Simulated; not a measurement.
Phonons of AlOs (CsCl type) at Γ, X = (0.5, 0.0, 0.0), M = (0.5, 0.5, 0.0), R = (0.5, 0.5, 0.5).

AlOs (CsCl type)

```yaml
crystal:
  lattice:
    - [2.97296, 0.00000, 0.00000]
    - [0.00000, 2.97296, 0.00000]
    - [0.00000, 0.00000, 2.97296]
  atoms:
    - { symbol: Al, position: [0.00000, 0.00000, 0.00000] }
    - { symbol: Os, position: [0.50000, 0.50000, 0.50000] }
```

The numbers are results of LDA (plane waves to 420 eV, PAW, scalar-relativistic), not measurements. Harmonic phonons by density-functional perturbation theory on a 16×16×16 k mesh, in cm⁻¹ and rounded to 5; i marks imaginary ones, q is in fractions of the reciprocal vectors of the cell shown, and the three acoustic modes at Γ are left out. AlOs is run without spin polarisation. AlOs was relaxed with its symmetry unable to fall. Spin-orbit coupling is left out, though Os is heavy. This structure of AlOs comes from the Materials Project and wasn't matched to a measured cell, so whether it has been observed is unchecked.

| q | wavenumbers (cm⁻¹) |
|---|---|
| Γ | 330 (×3) |
| X = (0.5, 0.0, 0.0) | 135 (×2), 165, 315 (×2), 370 |
| M = (0.5, 0.5, 0.0) | 70 (×2), 170, 305, 365 (×2) |
| R = (0.5, 0.5, 0.5) | 130 (×3), 360 (×3) |

The structure shows no imaginary mode at these points (lowest 70 cm⁻¹ at M = (0.5, 0.5, 0.0)); other wave vectors were not tested.

Highest mode: 370 cm⁻¹ at X = (0.5, 0.0, 0.0).
